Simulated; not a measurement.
Pb₃O₄:
```cif
data_O8Pb6
_chemical_formula_sum 'Pb6 O8'
_space_group_name_H-M_alt 'Pbam'
_space_group_IT_number 55
_space_group_name_Hall '-P 2 2ab'
_cell_length_a 6.95384
_cell_length_b 9.94707
_cell_length_c 3.44948
_cell_angle_alpha 90.000
_cell_angle_beta 90.000
_cell_angle_gamma 90.000
loop_
_atom_site_label
_atom_site_type_symbol
_atom_site_symmetry_multiplicity
_atom_site_Wyckoff_symbol
_atom_site_fract_x
_atom_site_fract_y
_atom_site_fract_z
_atom_site_occupancy
Pb1 Pb 4 g 0.49269 0.30995 0.00000 1
Pb2 Pb 2 d 0.00000 0.50000 0.50000 1
O1 O 4 g 0.15586 0.40777 0.00000 1
O2 O 4 h 0.35054 0.19060 0.50000 1
```

Relaxed at zero pressure with plane-wave PAW r²SCAN.

Q: The volume is raised by 3 % and shape and atoms relax at that volume. What pressure results, and how do the axes share the change?

A: -1.0 GPa; a 2.0 %, b 0.6 %, c 0.4 %; the energy rises by 2 meV/atom.

Q: The gap sampled on the k-mesh is 1.35 eV before. And after?

A: 1.40 eV.

Q: Give the new structure.

A: 
Space group Pbam (No. 55); a = 7.0911 Å, b = 10.0108 Å, c = 3.4620 Å, α = β = γ = 90.00°

```tsv
atom	site	symmetry	x	y	z
Pb	4g	..m	0.4786	0.3077	0.0000
Pb	2d	..2/m	0.0000	0.5000	0.5000
O	4g	..m	0.1494	0.4054	0.0000
O	4h	..m	0.3472	0.1875	0.5000
```

The phase is kept; no other phase was compared at this pressure.

The workflow started from a Materials Project entry (that database holds measured and hypothetical structures alike); the Crystallography Open Database files this formula in space group No. 55, but the cells were not matched. Whether it is the stable phase at ambient conditions was not checked. The cell was relaxed with r²SCAN under the symmetry of its start; its stability against distortions is not shown here. Scalar-relativistic: spin–orbit coupling is off unless named, which matters more the heavier the elements.

Potentials: the later of the program's two PAW sets.
